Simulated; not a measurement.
BeSe:
```
CELL_PARAMETERS angstrom
      0.00000     2.58091     2.58091
      2.58091     0.00000     2.58091
      2.58091     2.58091     0.00000
ATOMIC_POSITIONS crystal
  Se 0.75000 0.75000 0.75000
  Be 0.00000 0.00000 0.00000
```

Cartesian axes are those of the cell as given.

Question: Give the high-frequency dielectric tensor and the Born effective charge tensors of the independent atoms from DFPT, the unnamed program at the r²SCAN level (PAW).

Answer: 
ε∞:
```
5.57  0.00  0.00
0.00  5.57  0.00
0.00  0.00  5.57
```
Z* of atom 1 (Se), rows: field, columns: displacement, in e:
```
-1.63   0.00   0.00
 0.00  -1.63   0.00
 0.00   0.00  -1.63
```
Z* of atom 2 (Be), rows: field, columns: displacement, in e:
```
1.63  0.00  0.00
0.00  1.63  0.00
0.00  0.00  1.63
```

Static charges for comparison (Bader): Se1 -1.64, Be2 +1.64 e. Born charges measure polarisation by displacement and can exceed these by far.

Space group F-43m (zinc blende). The r²SCAN relaxation kept the symmetry of its start. Spin–orbit coupling is left out wherever it is not named.

Potentials: the later of the program's two PAW sets.
